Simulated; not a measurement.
# How far is this BeB2 from the hull?

Computed with DFT PBE, scalar-relativistic, plane waves, PAW. All cells share a 420 eV cutoff and Γ-centred k meshes spaced at most about 0.3 Å⁻¹ (about 0.25 or finer for metals, 2π included). No spin polarisation.

Energies over the elements count from the elements' standard structures at the same level, with no fitted energy shifts.

These are static total energies at zero pressure.

The competitors are the elements and 2 reference phases of this chemical system (from databases or known types: Be2B, Be4B), relaxed at the same level; other known phases may be missing.

The candidate was reached from: AgI2 type (P-4m2).

```
Be B
1.0
     2.22074    0.00000    0.00000
     0.00000    2.22074    0.00000
     0.00000    0.00000    4.31773
Be B
1 2
Direct
  0.00000 0.00000 0.50000
  0.50000 0.00000 0.87681
  0.00000 0.50000 0.12319
```

Q: Is it stable, and against what?

A: Not stable. Its formation energy is 0.701 eV/atom. The lowest competing mixture at this composition is this:

```csv
phase,space group,source,share of atoms,ΔE_f (eV/atom)
B,-,element,0.5833,0.000
Be4B,P4/nmm (No. 129),Materials Project,0.4167,-0.016
```

The mixture lies at -0.007 eV/atom, and the candidate lies 0.71 eV/atom above it. The candidate matches no cell in the subsets of the Crystallography Open Database and the Materials Project at hand. The margin is far too high for a likely synthesis. Shaken at random and relaxed again it fell by 0.53 eV/atom, so it probably isn't a firm minimum. It holds B–B nets (shortest 1.90 Å).
